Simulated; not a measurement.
ZrN₄Si₂ as a free-standing sheet: computed properties

ZrN₄Si₂:
```
CELL_PARAMETERS angstrom
      3.03590     0.00000     0.00000
     -1.51795     2.62917     0.00000
      0.00000     0.00000    40.00000
ATOMIC_POSITIONS crystal
  N  0.33333 0.66667 0.41407
  Si 0.66667 0.33333 0.42568
  N  0.66667 0.33333 0.46911
  Zr 0.00000 0.00000 0.50000
  N  0.33333 0.66667 0.53089
  Si 0.33333 0.66667 0.57432
  N  0.66667 0.33333 0.58593
```
The layer is periodic in x and y and isolated along z.

Method: plane-wave PAW r²SCAN+D4. Lattice and atoms are relaxed at this level; other levels are named.

Structure:

```
Quantity                                     Value
-------------------------------------  -----------
In-plane lattice                       a = 3.036 Å
Distance between the outermost nuclei       6.87 Å
```

Electronic structure:

```
Item                                                                                            Value
--------------------------------------------------------------------  -------------------------------
Band gap                                                                           1.38 eV (indirect)
Valence-band maximum                                                                             at Γ
Conduction-band minimum                                                                          at M
Ionisation potential (Kohn–Sham)                                                              6.63 eV
Electron affinity (Kohn–Sham)                                                                 5.25 eV
Electron effective mass, in the valley at M                            0.21 along x, 1.3 along y (mₑ)
Hole effective mass, in the valley at Γ                               band 1: 1.1 mₑ; band 2: 0.33 mₑ
Electron effective mass with spin–orbit coupling, in the valley at M   0.21 along x, 1.3 along y (mₑ)
Hole effective mass with spin–orbit coupling, in the valley at Γ                              0.51 mₑ
Gap with spin–orbit coupling                                                                  1.36 eV
HSE06 gap on the r²SCAN+D4 cell                                                               2.00 eV
HSE06 ionisation potential                                                                    7.16 eV
```

Charges:

```
Item                                           Result
-------------  --------------------------------------
Bader charges  N -2.32 to -1.97, Si +3.12, Zr +2.33 e
```

Space group P-3m1 (MA2Z4 (octahedral core, outer Z over the far inner Z)-type). The layer was typed in or built on a layer type; whether it exists free-standing was not checked. Symmetry was held in the r²SCAN+D4 relaxation; its stability against distortions is not shown here. The run is not spin-polarised. Spin–orbit coupling is left out wherever it is not named.

Potentials: the later of the program's two PAW sets.
